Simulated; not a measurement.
An input for ferromagnetic SmOF (starting site moments left out):

Input:
```yaml
crystal:
  lattice:
    - [1.9592972843, 1.1312008145, 6.4055739795]
    - [-1.9592972843, 1.1312008145, 6.4055739795]
    - [0.0, -2.262401629, 6.4055739795]
  atoms:
    - { symbol: Sm, position: [0.241943973, 0.241943973, 0.241943973] }
    - { symbol: Sm, position: [0.758056027, 0.758056027, 0.758056027] }
    - { symbol: O, position: [0.122140895, 0.122140895, 0.122140895] }
    - { symbol: O, position: [0.877859105, 0.877859105, 0.877859105] }
    - { symbol: F, position: [0.6292934869, 0.6292934869, 0.6292934869] }
    - { symbol: F, position: [0.3707065131, 0.3707065131, 0.3707065131] }
kpoints:
  mp_grid: { grid: [8, 8, 8] }
hamiltonian:
  xc: r2scan
  pseudopotentials: { kind: paw }
magnetization: { spin_polarized: true }
scf:
  occupations: { method: gaussian, width: 0.02 }
relax:
  f_tol: 0.01
  max_steps: 60
  cell: { stress_tol: 0.015 }
output: { eigenvalues: true, populations: true }
```

Question: How many symmetry operations and irreducible k-points will the run report?

Answer: 12 operations, 65 of 512 k-points.

Question: With a cutoff of 500 eV, how many plane waves at Γ?

Answer: 2135.

It took around 9 core-minutes (rough) on shared server cores.

Space group R-3m. The workflow started from a Materials Project entry (that database holds measured and hypothetical structures alike); the Crystallography Open Database copy checked does not list it. Whether it is the stable phase at ambient conditions was not checked. The cell was relaxed with r²SCAN under the symmetry of its start; its stability against distortions is not shown here. The run shown started spin-polarised and ended ferromagnetic; the last run of the workflow is ferromagnetic, chosen from 2 collinear starts compared on coarse meshes (ties went to the first, and starts can fall back to one state), not a proven ground state. Caveat: open 4f shells can settle in a state that is not the lowest. No Hubbard U is applied. Spin–orbit coupling is left out wherever it is not named.

Potentials: the later of the program's two PAW sets.

The program is a plane-wave DFT code.
